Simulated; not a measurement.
**Computed properties of Ga**

Ga:
```cif
data_Ga2
_chemical_formula_sum 'Ga2'
_space_group_name_H-M_alt 'P 1'
_space_group_IT_number 1
_cell_length_a 2.70062
_cell_length_b 3.25944
_cell_length_c 4.15164
_cell_angle_alpha 90.000
_cell_angle_beta 108.852
_cell_angle_gamma 90.000
loop_
_space_group_symop_operation_xyz
  'x, y, z'
loop_
_atom_site_label
_atom_site_type_symbol
_atom_site_fract_x
_atom_site_fract_y
_atom_site_fract_z
_atom_site_occupancy
Ga1 Ga 0.86176 0.25000 0.23280 1
Ga2 Ga 0.13824 0.75000 0.76720 1
```

Space group P2_1/m (No. 11); conventional cell a = 2.701 Å, b = 3.259 Å, c = 4.152 Å, α = 90.00°, β = 108.85°, γ = 90.00°.

Method: plane-wave PAW LDA. The cell and atoms are relaxed at this level. Other levels are named where they apply.

Cell and energy:

```
Property             Result
---------------  ----------
Volume per atom    17.29 Å³
Density          6.70 g/cm³
```

Electronic structure:

```
Quantity                                                                     Value
------------------------------------  --------------------------------------------
Electronic character                                             metallic (no gap)
Density of states at the Fermi level  0.32 states/eV per atom (mean over ±0.08 eV)
```

Mechanics:

```
Item                                  Result
----------------------------------  --------
Bulk modulus (Birch–Murnaghan fit)  659 kbar
Pressure derivative B′                   5.4
```

Phonons:

```
Item                                            Value
-----------------------------  ----------------------
Highest zone-centre frequency               196 cm^-1
Zone-centre stability          no imaginary mode at Γ
```

The first step of the workflow began from a Materials Project structure, measured or hypothetical; the Crystallography Open Database files this formula in space group No. 63, but the cells were not matched. It is not the phase usual at ambient conditions (space group No. 64). The cell lies within 0.08 Å of space group Cmcm, so the lower symmetry may be a remainder of the relaxation. The LDA relaxation kept the symmetry of its start. As this level gives no gap, phonon frequencies hold no LO–TO term and depend on the k-mesh and smearing (Fermi–Dirac, 0.1 eV here). Axis ratios of metals converge slowly with the k-mesh, so a and c are less sure than the volume. Scalar-relativistic: spin–orbit coupling is off unless named, which matters more the heavier the elements.

Potentials: the later of the program's two PAW sets.
